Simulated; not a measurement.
**Structure map: energy, volume and gap of polymorphs**

Relaxing one composition in several structure types shows which are competitive, which pressure would favour, and how volume and gap change with structure.

InAs, zinc blende serves as the reference. The reference is the lowest phase computed, which need not be the stable form in nature.

Data:

Levels of theory: energy: PBE, total energy at 0 K with the change to a 700 eV cutoff added (comparable within one formula alone); volume per atom: PBE, relaxed cell; gap: PBE; bulk modulus: PBE, equation-of-state fit.

Definitions used: ΔE = E − E_ref; ΔV = V − V_ref; temperature scale ΔE/k_B = 11.605 K/meV × ΔE.

| crystal | E (eV/atom) | V (Å³/atom) | gap (eV) | B₀ (GPa) | ΔE (meV/atom) | ΔV (Å³/atom) | ΔE/k_B (K) |
|---|---|---|---|---|---|---|---|
| InAs, zinc blende, reference | −5227.236 | 29.60 | 0.00 | 48.4 | 0.0 | 0.00 | 0 |
| InAs, WC type, P-6m2 | −5226.927 | 24.74 | 0.00 | 47.0 | 309.0 | −4.86 | 3600 |
| InAs, CsCl type | −5226.810 | 22.82 | 0.00 | 56.7 | 426.0 | −6.78 | 4900 |
| InAs, NiAs type | −5226.994 | 24.11 | 0.00 | 59.1 | 242.0 | −5.49 | 2800 |
| InAs, rock salt | −5227.033 | 23.77 | 0.00 | 60.6 | 203.0 | −5.83 | 2400 |
| InAs, PtS type, P4₂/mmc | −5226.783 | 30.72 | 0.00 | – | 453.0 | 1.12 | 5300 |

Started from generated or typed cells, with no claim that the phase is known: InAs, WC type, P-6m2; InAs, CsCl type; InAs, NiAs type; InAs, rock salt; InAs, PtS type, P4₂/mmc. Runs started from generated or typed cells of the structure named: InAs, zinc blende. No gap (0.00) means none at this level, which can close a small real gap. Spin–orbit coupling is left out unless named.

Worked example:

Arithmetic for InAs, rock salt:

1. ΔE = 1000 × (−5227.033 − (−5227.236)) = 203.0 meV/atom
2. ΔV = 23.77 − 29.60 = −5.83 Å³/atom
3. ΔE/k_B: 11.605 × 203.0 = 2400 K

Result:

Ranking by ΔE, lowest first: InAs, zinc blende (0.0 ± 5.0), InAs, rock salt (203.0 ± 5.0), InAs, NiAs type (242.0 ± 5.0), InAs, WC type, P-6m2 (309.0 ± 5.0), InAs, CsCl type (426.0 ± 5.0), InAs, PtS type, P4₂/mmc (453.0 ± 5.0). The ± follows from allowances picked for this note (energy 0.004 eV/atom, 3 meV/atom on the figure itself), carried to first order and added in quadrature, each row's own inputs moving alone; ≈ joins neighbours closer than their two ± added in quadrature.

Denser than the reference, so favoured by pressure; with fixed volumes the enthalpies cross at P ≈ 0.1602 ΔE/|ΔV|: InAs, rock salt 0.1602 × 203.0/5.83 = 5.6 GPa, InAs, NiAs type 0.1602 × 242.0/5.49 = 7.1 GPa, InAs, CsCl type 0.1602 × 426.0/6.78 = 10 GPa, InAs, WC type, P-6m2 0.1602 × 309.0/4.86 = 10 GPa. Each is against the reference alone, so another phase may come first, and differences in compressibility move them.

Caveats:

Vibrational free energy is left out, and phases that were not computed could lie lower. Rows are a sample of the computed phases of this formula. Limits of the draw: a spread of over 30 meV/atom, none over 0.9 eV/atom above the reference, within 8 meV/atom of the lowest or within 3 meV/atom of a neighbour. As a rule kept out of such tables: 4f compounds, open-shell compounds run without a Hubbard term, cells found unstable in the tests at hand, cells close to a higher symmetry, and runs set to a pressure or over 12 % in volume from the crystal's fullest run. A dash marks a value that is not given here.
